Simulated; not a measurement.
A scan (energy against volume; even scaling of the relaxed cell, symmetry kept) gave these values. All values below come from PBEsol (plane waves to 420 eV, PAW, scalar-relativistic).

The bulk modulus B₀ (third-order Birch-Murnaghan fit) is 259 GPa and the pressure derivative B₀′ (fit) is 3.4. The equilibrium volume of the fit is 9.61 Å³/atom.

Problem. Of these crystals, all scanned alike, which one is it?
A) AgCl (rock salt)
B) TaC (rock salt)
C) hypothetical TlBr (zinc blende)
D) Si₃N₄ (space group I-43d)

Solution. D, Si₃N₄ (space group I-43d). The others have, for the bulk modulus: AgCl 56.5 GPa, TaC 344 GPa, TlBr 13.3 GPa

All were relaxed with their symmetry unable to fall. Spin-orbit coupling is left out. TaC is run without spin polarisation. This cubic form of Si3N4 is one proposed by calculation; the measured ambient cells at hand have space group No. 159 or 176. TlBr was placed on the zincblende prototype; in this space group it isn't among the measured cells at hand, so it is a hypothetical phase, unless it forms under other conditions; the measured ambient cells at hand have space group No. 221.

(A scan under strain: stresses follow from slopes of the energy per volume, elastic moduli from its curvatures.)
